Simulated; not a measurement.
A distorted cell of CrCuO2 (delafossite type, space group R-3m):

```xyz
4
Lattice="1.4819 0.8556 5.6401 -1.4819 0.8556 5.6401 0.0000 -1.7111 5.6401" Properties=species:S:1:pos:R:3 pbc="T T T"
Cu     0.0000     0.0000     0.0000
Cr     0.0000     0.0000     8.4602
O     -0.1282    -0.1282     1.7013
O      0.0000     0.0000    15.0910
```

Level of theory: PBEsol (plane waves to 420 eV, PAW, scalar-relativistic). k mesh 10×10×10 (Γ-centred), Fermi-Dirac smearing 0.05 eV. The energy includes the smearing's −TS. Compression counts positive. CrCuO2 is run spin-polarised and with no Hubbard U. CrCuO2 was relaxed with its symmetry unable to fall. Relaxed CrCuO2 ends ferromagnetic. Other magnetic orders were not checked, so this need not be the ground state.

Problem. Predict the force on every atom, in eV/Å.

Solution. 
```tsv
atom	Fx	Fy	Fz
Cu1	-0.107	-0.089	-1.992
Cr2	-0.908	-0.685	-0.602
O3	1.080	0.829	3.010
O4	-0.065	-0.055	-0.416
```

Problem. Give the stress tensor in GPa and the pressure.

Solution. 
```
   -0.6      1.8     -5.7
    1.8     -3.5     -4.7
   -5.7     -4.7      9.2
```
The pressure, a third of the trace, is 1.7 GPa.

Problem. In it atom 3 sits (-0.128, -0.128, -0.128) Å away from its relaxed site. What is its energy relative to the relaxed cell?

Solution. 335 meV/cell.

(For displaced atoms, the force is minus the slope of the energy, and its curvature is a force constant, which sets phonon frequencies.)
